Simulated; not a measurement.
Li2S:
```cif
data_Li8S4
_chemical_formula_sum 'Li8 S4'
_space_group_name_H-M_alt 'Fm-3m'
_space_group_IT_number 225
_space_group_name_Hall '-F 4 2 3'
_cell_length_a 5.70564
_cell_length_b 5.70564
_cell_length_c 5.70564
_cell_angle_alpha 90.000
_cell_angle_beta 90.000
_cell_angle_gamma 90.000
loop_
_atom_site_label
_atom_site_type_symbol
_atom_site_symmetry_multiplicity
_atom_site_Wyckoff_symbol
_atom_site_fract_x
_atom_site_fract_y
_atom_site_fract_z
_atom_site_occupancy
Li1 Li 8 c 0.25000 0.25000 0.25000 1
S1 S 4 a 0.00000 0.00000 0.00000 1
```
(The calculation used a cell of 3 atoms; values per cell refer to that cell.)

Relaxed with PBE. Independent-particle spectrum: no excitons, no local fields, no scissors shift; 0.1 eV broadening; ε₁ of the summed bands alone.

Task: Tabulate the dielectric function from PBE in a plane-wave PAW code.

Result: 

```csv
E (eV),ε₁ xx,ε₂ xx
0.0,4.26,0.00
0.3,4.27,0.00
0.6,4.29,0.00
0.9,4.32,0.00
1.2,4.37,0.00
1.5,4.43,0.00
1.8,4.51,0.00
2.1,4.61,0.00
2.4,4.73,0.00
2.7,4.88,0.00
3.0,5.08,0.00
3.3,5.32,0.00
3.6,5.64,0.00
3.9,6.08,0.00
4.2,6.82,0.05
4.5,7.61,0.54
4.8,8.99,1.27
5.1,9.29,3.27
5.4,9.28,4.85
5.7,7.87,7.06
6.0,7.02,7.01
6.3,7.20,8.42
6.6,5.37,11.21
6.9,4.07,8.99
7.2,-2.09,11.80
7.5,-2.82,7.32
7.8,-2.11,5.68
8.1,-1.65,5.02
8.4,-1.36,4.92
8.7,-1.88,4.56
9.0,-2.02,4.07
9.3,-2.31,3.36
9.6,-1.99,2.79
9.9,-1.87,2.51
10.2,-1.82,2.18
10.5,-1.62,1.84
10.8,-1.43,1.63
11.1,-1.37,1.52
11.4,-1.28,1.31
11.7,-1.27,1.04
12.0,-0.99,0.81
```

Task: From ε at 4.8 eV (xx: 8.99 + 1.27i), find n, k, the normal reflectivity and the absorption coefficient.

Result: n = 3.01, k = 0.211, R = 25 %, α = 2kE/ħc = 100000 cm⁻¹.

With all bands, ε∞ without local fields is 4.28. DFPT, with local fields, gives 3.87.

The cell was relaxed with PBE under the symmetry of its start; phonons on a q-mesh show no instability.

Potentials: the later of the program's two PAW sets.
